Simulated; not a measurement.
Mg₂H₆Os:
```
Mg2H6Os
1.0
    0.00000     3.30922     3.30922
    3.30922     0.00000     3.30922
    3.30922     3.30922     0.00000
Mg H Os
2 6 1
Direct
  0.75000   0.75000   0.75000
  0.25000   0.25000   0.25000
  0.74436   0.74436   0.25564
  0.25564   0.25564   0.74436
  0.25564   0.74436   0.74436
  0.74436   0.25564   0.25564
  0.74436   0.25564   0.74436
  0.25564   0.74436   0.25564
  0.00000   0.00000   0.00000
```

Relaxed with PBEsol.

Give the optical modes at the zone centre with their infrared activity from DFPT, PBEsol in a plane-wave PAW code.

Transverse frequencies, without the LO–TO term; a row sums one degenerate level.

```
ω (cm⁻¹)  degeneracy  IR ((D/Å)²/amu)     activity  symmetry
--------  ----------  ---------------  -----------  --------
179                3            35.64           IR       T1u
216                3             0.00  IR-inactive       T2g
225                3             0.00  IR-inactive       T1g
744                3             0.00  IR-inactive       T2u
785                3             0.00  IR-inactive       T2g
820                3            14.27           IR       T1u
1842               3            63.11           IR       T1u
2038               2             0.00  IR-inactive        Eg
2086               1             0.00  IR-inactive       A1g
```

How high does the top mode go among those that the LO–TO term moves?

1875 cm⁻¹ for q along x.

Space group Fm-3m. The workflow started from a Materials Project entry (that database holds measured and hypothetical structures alike); the Crystallography Open Database copy checked does not list it. Its standing as an ambient phase is unchecked. The cell was relaxed with PBEsol under the symmetry of its start; phonons on a q-mesh show no instability. No spin polarisation was allowed. Spin–orbit coupling is left out wherever it is not named.

Potentials: the later of the program's two PAW sets.
